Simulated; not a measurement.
Phonons of hypothetical Ir (simple cubic) at X = (0.5, 0.0, 0.0), M = (0.5, 0.5, 0.0), R = (0.5, 0.5, 0.5).

hypothetical Ir (simple cubic)

```xyz
1
Lattice="2.5405 0.0000 0.0000 0.0000 2.5405 0.0000 0.0000 0.0000 2.5405" Properties=species:S:1:pos:R:3 pbc="T T T"
Ir     0.0000     0.0000     0.0000
```

Method: PBEsol (plane waves to 420 eV, PAW, scalar-relativistic). Harmonic phonons by density-functional perturbation theory on a 18×18×18 k mesh, in cm⁻¹ and rounded to 5; i marks imaginary ones, q is in fractions of the reciprocal vectors of the cell shown, and the three acoustic modes at Γ are left out. A frozen-phonon check on another mesh gave 53i cm⁻¹ for the mode of 71i cm⁻¹ at M = (0.5, 0.5, 0.0), so these values are in doubt. Ir is run without spin polarisation. Ir was placed on the given prototype; in this space group it isn't among the measured cells at hand, so it is a hypothetical phase, unless it forms under other conditions; the measured ambient cells at hand have space group No. 225. Ir was relaxed with its symmetry unable to fall. Spin-orbit coupling is left out, though Ir is heavy.

```csv
q,wavenumbers (cm⁻¹)
"X = (0.5, 0.0, 0.0)","65i (×2), 70"
"M = (0.5, 0.5, 0.0)","70i, 60 (×2)"
"R = (0.5, 0.5, 0.5)",155 (×3)
```

The structure is unstable at this level: the lowest mode is 70i cm⁻¹ at M = (0.5, 0.5, 0.0).

Highest mode: 155 cm⁻¹ at R = (0.5, 0.5, 0.5).
